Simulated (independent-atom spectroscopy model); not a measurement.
## Al₃Pd₂: calculated X-ray and electron spectroscopy data

Density 6.137 g/cm³ (from a DFT-relaxed cell); formula mass 294 g/mol; mass fractions Al 27.5 %, Pd 72.5 %.

**X-ray optical constants.** With n = 1 − δ + iβ, δ and β are computed by summing Henke factors over the formula unit; they are rough near edges. The attenuation length counts photoabsorption alone, and no critical angle is given where β exceeds 0.3 δ.

```
hν (eV)          δ          β  attenuation length (μm)  critical angle (°)
  91.84  4.405e-02  3.575e-02                   0.0300                   –
    320  4.714e-03  1.889e-03                    0.163                   –
  524.9  2.248e-03  1.814e-03                    0.104                   –
  929.7  1.098e-03  3.945e-04                    0.269                   –
   1180  7.037e-04  1.805e-04                    0.463                2.15
 1486.7  4.300e-04  8.360e-05                    0.794                1.68
 5414.7  3.877e-05  5.034e-06                     3.62               0.505
   6630  2.606e-05  2.397e-06                     6.21               0.414
  11200  9.062e-06  3.348e-07                     26.3               0.244
17479.3  3.669e-06  6.180e-08                     91.3               0.155
22162.9  2.247e-06  2.521e-08                      177               0.121
```

The total electron density is 1.65 per Å³.

**Photon attenuation.** Computed as the mass-weighted sum of elemental attenuation coefficients from the Elam tables.

| hν (keV) | μ/ρ (cm²/g) | half-value layer (mm) | photo (%) | coherent (%) | incoherent (%) |
| --- | --- | --- | --- | --- | --- |
| 10 | 87.66 | 0.0129 | 97.7 | 2.2 | 0.1 |
| 17.48 | 19.16 | 0.0589 | 94.1 | 5.4 | 0.5 |
| 20 | 13.30 | 0.0849 | 92.7 | 6.5 | 0.8 |
| 25.9 | 37.03 | 0.0305 | 98.1 | 1.6 | 0.3 |
| 43 | 9.759 | 0.116 | 95.8 | 2.9 | 1.3 |
| 111 | 0.8076 | 1.40 | 78.2 | 7.0 | 14.9 |
| 140.5 | 0.4695 | 2.41 | 67.7 | 7.9 | 24.5 |
| 150 | 0.4086 | 2.76 | 64.3 | 8.0 | 27.7 |
| 300 | 0.1379 | 8.19 | 26.0 | 6.5 | 67.5 |
| 511 | 0.08815 | 12.8 | 9.8 | 3.6 | 86.6 |

**Photoelectron survey.** Peak areas are calculated for a homogeneous solid (computed cross sections, dipole angular factors, TPP-2M paths, tabulated binding energies of the elements, no chemical shifts). The TPP-2M gap parameter is set to 0, which shortens the paths if the solid is an insulator. At this photon energy non-dipole terms are ignored and TPP-2M is extrapolated. Listed are full shells bound by more than 14 eV, with kinetic energy above 150 eV and area above 1 % of the strongest (a doublet is listed only if both partners pass the cuts on binding and kinetic energy, and then whole if its stronger partner passes 1 %); Auger lines and the 2s levels of N, O and F are left out, and shallow levels are bands in real solids.

Conditions: photon energy 5414.7 eV, 90° between source and analyser.

| binding energy (eV) | assignment | relative intensity |
| --- | --- | --- |
| 50.9 | Pd 4p3/2 | 4.5 |
| 55.7 | Pd 4p1/2 | 2.5 |
| 87.1 | Pd 4s | 3.9 |
| 117.8 | Al 2s | 3.1 |
| 335.2 | Pd 3d5/2 | 7.5 |
| 340.5 | Pd 3d3/2 | 5.3 |
| 532.3 | Pd 3p3/2 | 26.4 |
| 559.9 | Pd 3p1/2 | 14.4 |
| 671.6 | Pd 3s | 18.6 |
| 1559.0 | Al 1s | 40.5 |
| 3173.0 | Pd 2p3/2 | 100.0 |
| 3330.0 | Pd 2p1/2 | 52.1 |
| 3604.0 | Pd 2s | 41.7 |

**X-ray fluorescence.** Simulated primary fluorescence of a thick homogeneous sample (Sherman equation, xraylib cascade cross sections); no secondary enhancement or detector response. Only a fixed set of main lines is modelled (Kα, Kβ; from Sc Lℓ, Lη, Lα, Lβ1-4,6,15, Lγ1-3; from Gd Mα and Mβ, which are rough), and Siegbahn partners within 80 eV are merged at their weighted mean. Lines under 1 keV or 0.3 % are left out.

Conditions: 8.048 keV photons, incidence 60°, take-off 40° from the surface.

```
energy (keV)  assignment  relative intensity  depth (μm)
       1.487    Al Kα1,2                 5.0        0.49
       2.503       Pd Lℓ                 2.8         1.0
       2.660       Pd Lη                 1.1         1.2
       2.838    Pd Lα1,2               100.0         1.4
       2.990      Pd Lβ1                46.2         1.5
       3.062    Pd Lβ3,4                14.2         1.6
       3.087      Pd Lβ6                0.83         1.6
       3.172   Pd Lβ2,15                10.3         1.7
       3.329      Pd Lγ1                 2.3        0.90
       3.553    Pd Lγ2,3                 1.2        0.81
```

The depth is the 1/e sampling depth of each line in this geometry.
